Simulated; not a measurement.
PtTe$_{2}$ (space group P-3m1)

```xyz
3
Lattice="4.0184 0.0000 0.0000 -2.0092 3.4800 0.0000 0.0000 0.0000 5.0963" Properties=species:S:1:pos:R:3 pbc="T T T"
Te     2.0092     1.1600     3.7544
Te     0.0000     2.3200     1.3419
Pt     0.0000     0.0000     0.0000
```

All values below come from LDA (plane waves to 420 eV, PAW, scalar-relativistic). DFPT wavenumbers on a 14×14×10 k mesh, in cm⁻¹ and rounded to 5; i marks imaginary ones, q is in fractions of the reciprocal vectors of the cell shown, and the three acoustic modes at Γ are left out. The program warned that its band solver left a few bands short of their tolerance. PtTe2 is run without spin polarisation. PtTe2 was relaxed with its symmetry unable to fall. Spin-orbit coupling is left out, though Pt and Te are heavy.

Is the structure dynamically stable at Γ, M = (0.5, 0.0, 0.0), A = (0.0, 0.0, 0.5), L = (0.5, 0.0, 0.5)?

No imaginary mode at these points (lowest 40 cm⁻¹ at A = (0.0, 0.0, 0.5)); other wave vectors were not tested.

Predict the phonon wavenumbers at Γ, M = (0.5, 0.0, 0.0), A = (0.0, 0.0, 0.5), L = (0.5, 0.0, 0.5).


```
q                                           wavenumbers (cm⁻¹)
-------------------  -----------------------------------------
Γ                                 110 (×2), 155, 165, 175 (×2)
M = (0.5, 0.0, 0.0)  85, 85, 105, 115, 115, 155, 155, 165, 175
A = (0.0, 0.0, 0.5)  40 (×2), 60, 125 (×2), 150, 170, 175 (×2)
L = (0.5, 0.0, 0.5)  70, 70, 105, 110, 125, 160, 160, 170, 170
```
